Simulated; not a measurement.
Cells of Al2Au relaxed with PBE (plane waves to 420 eV, PAW, scalar-relativistic), each with a space-group label. One label is wrong.

**A**, labelled I4₁/amd (No. 141)
```yaml
crystal:
  lattice:
    - [-2.61947, 2.61947, 4.08951]
    - [2.61947, -2.61947, 4.08951]
    - [2.61947, 2.61947, -4.08951]
  atoms:
    - { symbol: Al, position: [0.32476, 0.32476, 0.00000] }
    - { symbol: Al, position: [0.42524, 0.92524, 0.50000] }
    - { symbol: Al, position: [0.67524, 0.67524, 0.00000] }
    - { symbol: Al, position: [0.07476, 0.57476, 0.50000] }
    - { symbol: Au, position: [0.75000, 0.25000, 0.50000] }
    - { symbol: Au, position: [0.00000, 0.00000, 0.00000] }
```

**B**, labelled P6₃mc (No. 186)
```yaml
crystal:
  lattice:
    - [4.24226, 0.00000, 0.00000]
    - [-2.12113, 3.67390, 0.00000]
    - [0.00000, 0.00000, 7.24238]
  atoms:
    - { symbol: Al, position: [0.33333, 0.66667, 0.47443] }
    - { symbol: Al, position: [0.66667, 0.33333, 0.97443] }
    - { symbol: Al, position: [0.00000, 0.00000, 0.72673] }
    - { symbol: Al, position: [0.00000, 0.00000, 0.22673] }
    - { symbol: Au, position: [0.33333, 0.66667, 0.11412] }
    - { symbol: Au, position: [0.66667, 0.33333, 0.61412] }
```

**C**, labelled I4/mmm (No. 139)
```
CELL_PARAMETERS angstrom
      2.15407     1.24365     7.10062
     -2.15407     1.24365     7.10062
      0.00000    -2.48730     7.10062
ATOMIC_POSITIONS crystal
  Al 0.37633 0.37633 0.37633
  Al 0.87153 0.87153 0.87153
  Al 0.12514 0.12514 0.12514
  Au 0.63247 0.63247 0.63247
  Al 0.99805 0.99805 0.99805
  Au 0.49648 0.49648 0.49648
```

**D**, labelled Fm-3m (No. 225)
```
CELL_PARAMETERS angstrom
      0.00000     3.02992     3.02992
      3.02992     0.00000     3.02992
      3.02992     3.02992     0.00000
ATOMIC_POSITIONS crystal
  Al 0.25000 0.25000 0.25000
  Al 0.75000 0.75000 0.75000
  Au 0.00000 0.00000 0.00000
```

Question: Which label is wrong, and what should it be (tolerance 0.01 Å)?

Answer: C: its symmetry is R3m, hexagonal axes (No. 160), hR6; a = b = 4.3081 Å, c = 21.3019 Å, α = β = 90.00°, γ = 120.00°.

Each run could gain symmetry but not lose that of its start, so entries can be saddle points. From databases, or of a type measured for this composition: Fm-3m, cF12, AFLOW prototype AB2_cF12_225_a_c (C1, as in CaF2); the others are generated cells (placed on structure types, drawn at random, substituted or restacked) that were not matched to a known phase here.

No spin polarisation in the result.
